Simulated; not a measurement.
SnTeO₃:
```cif
data_O18Sn6Te6
_chemical_formula_sum 'Sn6 Te6 O18'
_space_group_name_H-M_alt 'R3c :H'
_space_group_IT_number 161
_space_group_name_Hall 'R 3 -2"c'
_cell_length_a 5.52468
_cell_length_b 5.52468
_cell_length_c 30.07710
_cell_angle_alpha 90.000
_cell_angle_beta 90.000
_cell_angle_gamma 120.000
loop_
_atom_site_label
_atom_site_type_symbol
_atom_site_symmetry_multiplicity
_atom_site_Wyckoff_symbol
_atom_site_fract_x
_atom_site_fract_y
_atom_site_fract_z
_atom_site_occupancy
Sn1 Sn 6 a 0.00000 0.00000 0.22060 1
Te1 Te 6 a 0.00000 0.00000 0.45382 1
O1 O 18 b 0.34553 0.05298 0.25843 1
```
(The calculation used a cell of 10 atoms; values per cell refer to that cell.)

A hypothetical crystal, relaxed at zero pressure with PBE, without a dispersion correction, in a plane-wave PAW code.

Q: The volume is lowered by 6 % and shape and atoms relax at that volume. What pressure results, and how do the axes share the change?

A: 0.2 GPa; a -0.2 %, b -0.2 %, c -5.6 %; the energy rises by 1 meV/atom.

Q: The gap sampled on the k-mesh is 2.70 eV before. And after?

A: 2.55 eV.

Q: Give the new structure.

A: 
Space group R3c, hexagonal axes (No. 161); a = 5.5122 Å, b = 5.5122 Å, c = 28.4009 Å, α = 90.00°, β = 90.00°, γ = 120.00°

| atom | site | symmetry | x | y | z |
|---|---|---|---|---|---|
| Sn | 6a | 3. | 0.0000 | 0.0000 | 0.2815 |
| Te | 6a | 3. | 0.0000 | 0.0000 | 0.0443 |
| O | 18b | 1 | 0.3206 | 0.0386 | 0.0749 |

The atoms are listed with the polar axis reversed against the first structure (z → 1/2 − z), so the coordinates can't be subtracted directly. The phase is kept; no other phase was compared at this pressure.

The start of the workflow was typed in or built on a structure type; neither database checked (COD, Materials Project) lists it. Whether it is the stable phase at ambient conditions was not checked. The PBE relaxation kept the symmetry of its start; its stability against distortions is not shown here. The volume grew by 110 % from the start of the relaxation, as the crystal came apart into Sn–O–Te layers stacked along c. PBE alone lacks the dispersion forces between such layers, so their spacing, and the low pressure needed to squeeze them together, are unreliable. Scalar-relativistic: spin–orbit coupling is off unless named, which matters more the heavier the elements.

Potentials: the earlier of the program's two PAW sets.
